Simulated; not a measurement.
## Property card for two-dimensional Mo$_{2}$NO$_{2}$

Mo$_{2}$NO$_{2}$:
```
CELL_PARAMETERS angstrom
      3.14346     0.00000     0.00000
     -1.57173     2.72232     0.00000
      0.00000     0.00000    35.00000
ATOMIC_POSITIONS crystal
  O  0.33333 0.66667 0.44118
  Mo 0.66667 0.33333 0.47038
  N  0.00000 0.00000 0.50000
  Mo 0.33333 0.66667 0.52962
  O  0.66667 0.33333 0.55882
```
The run is spin-polarised; the small moments on the two Mo atoms (about 0.13 μB each) are parallel.
The layer is periodic in x and y and isolated along z.

Method: r²SCAN+D4 (plane waves, PAW). Lattice and atoms are relaxed at this level; other levels are named.

Structure:

- In-plane lattice = a = 3.143 Å
- Distance between the outermost nuclei = 4.12 Å

Electronic structure:

- Electronic character: metallic
- Work function: 6.28 eV

Magnetism:

Magnetic order: ferromagnetic
Net moment: 0.06 μB per atom

Charges:

Bader charges: O -1.12, Mo +1.89, N -1.54 e

Space group P-3m1 (M2XT2 MXene (fcc sites)-type). The layer was typed in or built on a layer type; whether it exists free-standing was not checked. The r²SCAN+D4 relaxation kept the symmetry of its start; its stability against distortions is not shown here. The final state is ferromagnetic, the only order run, not a proven ground state. Other orbital occupations within this spin state were not tried. No Hubbard U is applied.

Potentials: the later of the program's two PAW sets.
